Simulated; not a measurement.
**A decomposition energy, worked out: Be2CdF6**

Computed with DFT PBE, scalar-relativistic, plane waves, PAW. Settings: cutoff 420 eV, Γ-centred meshes spaced at most about 0.3 Å⁻¹ (2π included), Gaussian smearing. No spin polarisation.

The zero of energy is the elements' standard structures at the same level (F₂ as a molecule); no fitted shifts are applied.

All energies are static (0 K, no zero-point motion).

A trial structure of Be2CdF6 (reached from: ordered vacancies on the A sites of perovskite; relaxed: space group Fm-3m (No. 225), a = 7.080 Å) has a formation energy of -2.586 eV/atom. At its composition the lowest mixture among the elements and 2 reference phases computed alike (others may be missing) consists of these:

```csv
phase,source,ΔE_f (eV/atom)
BeF2 (P3_121),Materials Project,-3.252
CdF2 (Fm-3m),Materials Project,-2.177
```

Question: Write the balanced decomposition and find its energy per atom, per formula unit and per mole of formula units.

Answer: Balancing Be, Cd and F gives Be2CdF6 → 2 BeF2 + CdF2. The left side holds 9 atoms, and the products take 6/9 (BeF2) and 3/9 (CdF2) of them. The mixture therefore lies at 6/9 × (-3.252) + 3/9 × (-2.177) = -2.894 eV/atom. The reaction energy is -2.894 − (-2.586) = -0.308 eV/atom. Times 9 atoms that is -2.772 eV per Be2CdF6, and times 96.485 it is -267 kJ per mole of Be2CdF6. Decomposition is downhill, so the trial structure is unstable against this mixture.
